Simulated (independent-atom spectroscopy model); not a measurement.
## Simulated characterisation of Ta₃Be₂

Density 13.199 g/cm³ (from a DFT-relaxed cell); formula mass 561 g/mol; mass fractions Ta 96.8 %, Be 3.2 %.

**Photoelectron survey.** Peak areas are calculated for a homogeneous solid (computed cross sections, dipole angular factors, TPP-2M paths, tabulated binding energies of the elements, no chemical shifts). The TPP-2M gap parameter is set to 0, which shortens the paths if the solid is an insulator. Listed are full shells bound by more than 14 eV, with kinetic energy above 150 eV and area above 1 % of the strongest (a doublet is listed only if both partners pass the cuts on binding and kinetic energy, and then whole if its stronger partner passes 1 %); Auger lines and the 2s levels of N, O and F are left out, and shallow levels are bands in real solids.

Conditions: photon energy 1486.7 eV, 60° between source and analyser.

Peaks as binding energy (eV) (assignment, relative intensity): 21.6 (Ta 4f7/2, 56.9), 23.5 (Ta 4f5/2, 44.8), 32.7 (Ta 5p3/2, 9.3), 42.2 (Ta 5p1/2, 4.2), 69.7 (Ta 5s, 4.4), 111.5 (Be 1s, 1.6), 226.4 (Ta 4d5/2, 100.0), 237.9 (Ta 4d3/2, 68.6), 400.9 (Ta 4p3/2, 49.8), 463.4 (Ta 4p1/2, 19.7), 563.4 (Ta 4s, 16.2).

**X-ray optical constants.** With n = 1 − δ + iβ, δ and β are computed by summing Henke factors over the formula unit; they are rough near edges. The attenuation length counts photoabsorption alone, and no critical angle is given where β exceeds 0.3 δ.

```csv
hν (eV),δ,β,attenuation length (μm),critical angle (°)
60.9,1.170e-01,8.308e-02,0.0195,–
91.84,3.544e-02,2.669e-02,0.0402,–
194,1.189e-02,1.513e-02,0.0336,–
277,8.284e-03,9.298e-03,0.0383,–
929.7,1.619e-03,5.935e-04,0.179,–
2293.2,3.210e-04,1.800e-04,0.239,–
5130,8.030e-05,1.225e-05,1.57,0.726
9251.7,2.325e-05,1.506e-06,7.08,0.391
22162.9,4.502e-06,2.643e-07,16.8,0.172
27700,2.877e-06,1.155e-07,30.8,0.137
```

The total electron density is 3.22 per Å³.

**Electron mean free paths.** Calculated: TPP-2M for λ, Dirac partial waves of free atoms for elastic scattering, and the effective attenuation length L = λ(1 − 0.738 ω), ω being the single-scattering albedo. The TPP-2M gap parameter is set to 0, which shortens the paths if the solid is an insulator. Both formulas are extrapolated above 2 keV.

TPP-2M valence count per formula unit: 19; free-electron plasmon energy 19.3 eV.

| energy (eV) | inelastic λ (nm) | elastic (nm) | transport (nm) | albedo | attenuation length (nm) |
| --- | --- | --- | --- | --- | --- |
| 100 | 0.515 | 0.179 | 1.23 | 0.294 | 0.403 |
| 168 | 0.598 | 0.247 | 1.84 | 0.246 | 0.490 |
| 200 | 0.646 | 0.275 | 2.08 | 0.237 | 0.533 |
| 201 | 0.648 | 0.276 | 2.08 | 0.237 | 0.534 |
| 700 | 1.39 | 0.605 | 2.62 | 0.346 | 1.03 |
| 1000 | 1.79 | 0.732 | 3.40 | 0.345 | 1.34 |
| 2000 | 3.04 | 1.07 | 6.84 | 0.307 | 2.35 |
| 8000 | 9.32 | 2.34 | 41.6 | 0.183 | 8.06 |

**X-ray fluorescence.** Calculated with the Sherman equation for a thick sample under monochromatic light: primary fluorescence only, ideal detector. Only a fixed set of main lines is modelled (Kα, Kβ; from Sc Lℓ, Lη, Lα, Lβ1-4,6,15, Lγ1-3; from Gd Mα and Mβ, which are rough), and Siegbahn partners within 80 eV are merged at their weighted mean. Lines under 1 keV or 0.3 % are left out.

Conditions: 15 keV photons, incidence 45°, take-off 45° from the surface.

```
energy (keV)  assignment  relative intensity  depth (μm)
       1.709    Ta Mα1,2                 3.8        0.42
       1.766       Ta Mβ                0.77        0.25
       7.173       Ta Lℓ                 3.8         1.6
       8.140    Ta Lα1,2               100.0         1.9
       8.428       Ta Lη                 1.7         2.0
       9.213      Ta Lβ4                10.3         2.2
       9.316      Ta Lβ6                 1.3         2.3
       9.343      Ta Lβ1                73.4         2.3
       9.488      Ta Lβ3                13.6         2.3
       9.651   Ta Lβ2,15                21.6         2.3
      10.895      Ta Lγ1                10.2         1.7
      11.251    Ta Lγ2,3                 3.9         1.5
```

The depth is the 1/e sampling depth of each line in this geometry.
